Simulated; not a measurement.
Below is a relaxed structure of TlO. The cell was found from a structure generator's guess, not taken from experiment.

Level of theory: DFT PBE, scalar-relativistic, plane waves, PAW. Cutoff 420 eV, Γ-centred mesh, Gaussian smearing, no spin polarisation.

```
CELL_PARAMETERS angstrom
3.18331 0.00000 0.00000
0.00000 3.18331 0.00000
0.00000 0.00000 3.18331
ATOMIC_POSITIONS crystal
Tl 0.50000 0.50000 0.50000
O 0.00000 0.00000 0.00000
```

The zero of energy is the elements' standard structures at the same level (O₂ as a molecule); no fitted shifts are applied.

Task: Find its symmetry and describe it.

Result: Pm-3m (No. 221), the caesium chloride type. Conventional cell: a = 3.183 Å. Around Tl lie 8 O at 2.76 Å and 6 Tl at 3.18 Å; around O lie 8 Tl at 2.76 Å and 6 O at 3.18 Å.

Task: How far does it lie from the elements in energy?

Result: −0.05 eV/atom. Whether it is stable depends on the other phases of the system, which aren't compared here.

Task: Is it a metal?

Result: Yes, bands cross the Fermi level on the 18×18×18 mesh.

The last run used an 18×18×18 mesh for its 2-atom cell and Gaussian smearing of 0.10 eV. These runs have no spin–orbit coupling, which can matter for Tl. An odd number of electrons in the primitive cell allows no gap without spin; a larger cell or a magnetic state could open one. The cell is a metal run without spin; a magnetic state may lie lower. Symmetry constrained the relaxation, so the result can be a saddle point.

Wall time of the runs with 2 atoms in the input, where recorded: PBE single point, 0.78 s; PBE cell relaxation (2 runs), 4 to 25 s each. They ran on one thread of Arm Neoverse V1. Launch command: `dft run input.yaml --threads 1 --pin off --max-ram 2048MiB --backend cpu --events-out ev --progress --plain --runs-dir out`. The times give a sense of scale, and aren't a controlled comparison. The hosts were shared with other jobs. The program was a development build.
